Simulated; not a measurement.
Crystals of one structure type (zinc blende) and one family of elements, relaxed and computed with LDA (plane waves, PAW).

| crystal | V (Å³/atom) | K_Hill (GPa) |
|---|---|---|
| BN | 5.73 | 401 |
| GaN | 11.05 | ? |
| BP | 11.32 | 176 |
| AlP | 20.06 | 90.0 |
| InP | 24.72 | 71.3 |

**Question.** Fit a straight line to ln K against ln V and predict the withheld value.

**Answer.** Least squares on the 4 shown rows: ln K = -1.18 × ln V + (8.044), with a scatter of 1 %. For GaN this gives 183. The run itself gave 202, outside the scatter: the line misses something about this case.

All cells were relaxed under the symmetry of their starts (and spin orders); stability against distortions was not tested throughout. Scalar-relativistic: spin–orbit coupling is off unless named, which matters more the heavier the elements.

Potentials: the earlier of the program's two PAW sets. The files were generated under PBE; for other functionals the program regenerates the frozen cores, and for LDA and PBEsol the local potential too.
